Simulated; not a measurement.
Relaxed Ba$_{2}$TaBiO$_{6}$ (space group Fm-3m):

```
CELL_PARAMETERS angstrom
      0.00000     4.24834     4.24834
      4.24834     0.00000     4.24834
      4.24834     4.24834     0.00000
ATOMIC_POSITIONS crystal
  Ba 0.25000 0.25000 0.25000
  Ba 0.75000 0.75000 0.75000
  Ta 0.50000 0.50000 0.50000
  Bi 0.00000 0.00000 0.00000
  O  0.26862 0.73138 0.73138
  O  0.73138 0.26862 0.26862
  O  0.73138 0.26862 0.73138
  O  0.26862 0.73138 0.26862
  O  0.73138 0.73138 0.26862
  O  0.26862 0.26862 0.73138
```

A phonon eigenvector at Γ is frozen into this cell: atom i moves by Q times the vector below, so Q is the largest atomic displacement, in Å. The cell is held. It is one choice among 3 degenerate patterns.

```tsv
atom	x	y	z
O7	0.000	0.000	-1.000
O8	0.000	0.000	1.000
O9	0.000	1.000	0.000
O10	0.000	-1.000	0.000
```

Atoms not listed stay in place.

The numbers are results of LDA (plane waves to 420 eV, PAW, scalar-relativistic), not measurements. k mesh 7×7×7 (Γ-centred), fixed occupations. Ba2TaBiO6 is run without spin polarisation. Ba2TaBiO6 was relaxed with its symmetry unable to fall. Spin-orbit coupling is left out, though Bi and Ta are heavy. This structure of Ba2TaBiO6 comes from the Materials Project and wasn't matched to a measured cell, so whether it has been observed is unchecked. ΔE is measured from the undisplaced structure.

| Q (Å) | ΔE (meV/cell) |
|---|---|
| -0.660 | 286 |
| -0.550 | -74 |
| -0.440 | -204 |
| -0.330 | -189 |
| -0.220 | -110 |
| -0.110 | -32 |
| 0.000 | 0 |
| 0.110 | -32 |
| 0.220 | -110 |
| 0.330 | -189 |
| 0.440 | -204 |
| 0.550 | -74 |
| 0.660 | 286 |

**Question.** Is this a single well or a double well?

**Answer.** A double well: the undisplaced structure is a maximum between two minima.

**Question.** By a smooth curve, how deep is the well, measured from the undisplaced structure?

**Answer.** 211 meV/cell, cell held fixed.

**Question.** By a smooth curve through the points, how far does the most displaced atom move to reach the deepest minimum?

**Answer.** 0.40 Å from zero.

**Question.** What harmonic wavenumber does the curvature at Q = 0 give?

**Answer.** About 150i cm⁻¹. By second differences, E″ = -5.43 eV/Å², M = Σ mᵢ|uᵢ|² = 64.0 u, ν̃ = 521.5·√(|E″|/M), imaginary since E″ < 0.

(For displaced atoms, the force is minus the slope of the energy, and its curvature is a force constant, which sets phonon frequencies.)
